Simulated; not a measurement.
### Question
Free-standing sheets of ZnO (P-3m1, four ZnO planes thick, 8 atoms per cell) and SrO (P-3m1, two SrO planes thick, 4 atoms per cell) are relaxed with PBE in a plane-wave PAW code. Aligned at the vacuum level, what band offsets and what type of junction result?

### Answer
ZnO: VBM -5.51, CBM -4.28 eV; SrO: VBM -3.30, CBM -1.31 eV. Valence offset 2.21 eV (SrO higher), conduction offset 2.97 eV (ZnO lower): type III (broken gap).

Mismatch of the primitive lattice constants: 3.382 against 4.171 Å, 18.9 %.

Natural alignment of Kohn–Sham levels: no interface dipole, strain or quasiparticle shift.

All cells were relaxed under the symmetry of their starts (and spin orders); stability against distortions was not tested throughout. Scalar-relativistic: spin–orbit coupling is off unless named, which matters more the heavier the elements. Constructed layers (a layer type filled with these elements): ZnO, P-3m1 layer; SrO, P-3m1 layer.

Potentials: the later of the program's two PAW sets.
